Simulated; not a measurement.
GaCuBr$_{4}$:
```
GaCuBr4
1.0
    5.46402     0.00000     0.00000
    0.00000     5.46402     0.00000
    0.00000     0.00000    10.48751
Ga Cu Br
2 2 8
Cartesian
  0.00000   2.73201   2.62188
  2.73201   0.00000   7.86563
  0.00000   0.00000   0.00000
  0.00000   0.00000   5.24376
  1.40181   1.41427   1.29322
  1.41427   4.06221   9.19429
  4.06221   4.04975   1.29322
  4.04975   1.40181   9.19429
  1.40181   4.04975   3.95054
  1.41427   1.40181   6.53698
  4.06221   1.41427   3.95054
  4.04975   4.06221   6.53698
```

Cartesian axes are those of the cell as given.

Question: Give the high-frequency dielectric tensor and the Born effective charge tensors of the independent atoms from DFPT, the unnamed program at the LDA level (PAW).

Answer: 
ε∞:
```
4.45  0.00  0.00
0.00  4.45  0.00
0.00  0.00  4.89
```
Z* of atom 1 (Ga), rows: field, columns: displacement, in e:
```
2.09  0.00  0.00
0.00  2.78  0.00
0.00  0.00  2.90
```
Z* of atom 3 (Cu), rows: field, columns: displacement, in e:
```
 0.88   0.07   0.00
-0.07   0.88   0.00
 0.00   0.00   0.93
```
Z* of atom 5 (Br), rows: field, columns: displacement, in e:
```
-0.71   0.13   0.09
 0.35  -0.94  -0.47
 0.31  -0.53  -0.96
```

Space group P-42c. The first step of the workflow began from a Materials Project structure, measured or hypothetical; the Crystallography Open Database copy checked does not list it. Its standing as an ambient phase is unchecked. Symmetry was held in the LDA relaxation; phonons on a q-mesh show no instability. The run is not spin-polarised. Scalar-relativistic: spin–orbit coupling is off unless named, which matters more the heavier the elements.

Potentials: the later of the program's two PAW sets.
